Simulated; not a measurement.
# BiTe: field gradients at two levels of theory

Cell: a structure deposited in the COD, its atoms then relaxed with PBE in this cell.

Space group P-3m1 (No. 164); a = 4.4220, c = 24.0500 Å, γ = 120.00°.

| site | Wyckoff | site symmetry | x | y | z |
| --- | --- | --- | --- | --- | --- |
| Bi1 | 2c | 3m. | 0.0000 | 0.0000 | 0.1248 |
| Bi3 | 2d | 3m. | 0.3333 | 0.6667 | 0.2916 |
| Bi5 | 2d | 3m. | 0.6667 | 0.3333 | 0.4650 |
| Te7 | 2d | 3m. | 0.3333 | 0.6667 | 0.0536 |
| Te9 | 2d | 3m. | 0.6667 | 0.3333 | 0.2087 |
| Te11 | 2c | 3m. | 0.0000 | 0.0000 | 0.3636 |

One atom of each set is listed.

First run. Computed with an electronic-structure code: DFT, PBE, plane waves and PAW, scalar-relativistic, 420 eV cutoff, Γ-centred 11×11×2 k-points, Fermi–Dirac smearing 0.05 eV.

```tsv
site	V_zz (10²¹ V/m²)	η
Bi1	0.77	0.00
Bi3	2.62	0.00
Bi5	6.26	0.00
Te7	-1.35	0.00
Te9	8.10	0.00
Te11	0.40	0.00
```

Second run. The same atoms and settings, except that the functional is LDA.

(1) Given the first result, estimate the second.

Results:

(1) 

| site | V_zz | η | change of V_zz |
| --- | --- | --- | --- |
| Bi1 | 0.88 | 0.00 | +0.11 |
| Bi3 | 2.64 | 0.00 | +0.02 |
| Bi5 | 6.82 | 0.00 | +0.56 |
| Te7 | -1.10 | 0.00 | +0.25 |
| Te9 | 8.00 | 0.00 | -0.10 |
| Te11 | 0.53 | 0.00 | +0.13 |

The largest change of V_zz is on Bi5, from 6.26 to 6.82. In per cent, |V_zz| changes by +1 to +14 on Bi, -18 to -1 on Te (all sites that start above 0.5).

Spin–orbit coupling is left out, which by the program's warning shifts gradients at and beside heavy atoms such as Bi by some per cent, and by up to a factor of two. With a gap of 0.16 eV under a smearing of 0.05 eV the band edges are partly filled, so small gradients can hang on the smearing and the k-mesh.

Run times: of two timed runs behind this (inputs of 12 atoms), the shorter took 41 s of wall time and the longer 1.8 min, on 4 threads of Intel Xeon Platinum 8259CL (Skylake/Cascade Lake). Launch command: `dft run input.yaml --threads 4 --pin off --max-ram 8192MiB --backend cpu --events-out ev --progress --plain --runs-dir out`. The hosts were shared, so the times are rough. The program was a development build.
